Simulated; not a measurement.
LiF in space group P6_3/mmc (No. 194; Li on 2c, F on 2d) at seven volumes, the unnamed program at the r²SCAN+D4 level (PAW), shape and atoms relaxed at each. One row is withheld.

```tsv
V (Å³/atom)	P (GPa)	gap on the k-mesh (eV)
8.423	7.40	9.10
8.701	4.54	8.91
8.979	2.09	8.73
9.257	0.00	8.57
9.534	-1.78	8.41
9.812	-3.31	8.26
10.090	?	?
```

Problem. Fit the shown pressures and predict the withheld one.

Solution. P = (3/2)B₀(x^(7/2) − x^(5/2))[1 + (3/4)(B′ − 4)(x − 1)] with x = (V₀/V)^(2/3). Least squares on the six rows gives V₀ = 9.257 Å³/atom, B₀ = 64.3 GPa, B′ = 4.19. At V = 10.090, x = 0.9442 and P = -4.63 GPa. The run itself gave -4.62 GPa.

Problem. Do the same for the gap.

Solution. A parabola in y = ln(V/V₀) gives E_g = 8.57 + (-5.4)y + (3)y² eV; at y = 0.0862 that is 8.12 eV. The run gave 8.11 eV.

The start of the workflow was typed in or built on a structure type; neither database checked (COD, Materials Project) lists it. It is not the phase usual at ambient conditions (space group No. 225). The r²SCAN+D4 relaxation kept the symmetry of its start; whether a distortion lowers the energy is not shown. The volume moved by -42 % from the start of the relaxation.

Potentials: the later of the program's two PAW sets.
